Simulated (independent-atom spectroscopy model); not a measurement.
# Zr₄Co₄Ge₇: ion backscattering

Material: Zr₄Co₄Ge₇, density 8.153 g/cm³ (from a DFT-relaxed cell). Calculated for a thin film: kinematic factor at the mean atomic weight, Rutherford cross section in the laboratory frame with L'Ecuyer screening, area = atoms × cross section. Energy loss, isotope splitting and nuclear resonances are left out, resolution is ideal, and atoms about as light as the ion give no peak.

Input settings:

```yaml
task: "rbs"
elements: ["Zr", "Co", "Ge"]
counts: [4, 4, 7]
density: 8.153   # g/cm^3
ion: "He"
ion_energy: 2.0   # MeV
scattering_angle: 165   # deg
```

Conditions: 2 MeV ⁴He ions, scattering angle 165°.

| energy (keV) | assignment | relative intensity | kinematic factor | cross section (b/sr) |
| --- | --- | --- | --- | --- |
| 1531 | Co | 40.6 | 0.7653 | 0.965 |
| 1610 | Ge | 100.0 | 0.8050 | 1.36 |
| 1683 | Zr | 89.3 | 0.8414 | 2.12 |
